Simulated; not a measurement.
K2PdBr4:
```xyz
7
Lattice="7.5124 0.0000 0.0000 0.0000 7.5124 0.0000 0.0000 0.0000 4.3835" Properties=species:S:1:pos:R:3 pbc="T T T"
K      0.0000     3.7562     2.1917
K      3.7562     0.0000     2.1917
Pd     0.0000     0.0000     0.0000
Br     5.7811     5.7811     0.0000
Br     1.7313     1.7313     0.0000
Br     1.7313     5.7811     0.0000
Br     5.7811     1.7313     0.0000
```

Relaxed with HSE06. Special points in fractions of this cell's reciprocal vectors: Γ (0.000, 0.000, 0.000); X (0.000, 0.500, 0.000); M (0.500, 0.500, 0.000); Z (0.000, 0.000, 0.500); R (0.000, 0.500, 0.500); A (0.500, 0.500, 0.500).

Question: List the band energies nearest the valence-band maximum at these points for HSE06 (plane waves, PAW).

Answer: In eV from the valence-band maximum; about four levels below and three above (degenerate sets whole), none deeper than 8.9 eV; points with the same levels are listed once.

```
k                          below           above
-  -----------------------------  --------------
Γ  -0.57 -0.57 -0.19 -0.08 -0.08  3.57 5.13 6.51
X         -0.53 -0.52 -0.11 0.00  3.22 6.29 6.35
M        -0.84 -0.38 -0.03 -0.03  2.66 7.06 7.06
Z        -0.43 -0.43 -0.39 -0.08  3.61 5.66 7.35
R        -0.52 -0.52 -0.40 -0.31  3.29 6.17 7.51
A        -0.53 -0.53 -0.45 -0.29  2.82 6.51 7.96
```

Space group P4/mmm. The workflow started from a Materials Project entry (that database holds measured and hypothetical structures alike); the Crystallography Open Database files this formula in space group No. 123, but the cells were not matched. Whether it is the stable phase at ambient conditions was not checked. The cell was relaxed with HSE06 under the symmetry of its start; its stability against distortions is not shown here. The run is not spin-polarised. The hybrid was solved on a coarse mesh, the path and, where they were found, the r²SCAN edge points; its band edges are the extreme levels among these. Spin–orbit coupling is left out wherever it is not named.

Potentials: the later of the program's two PAW sets.
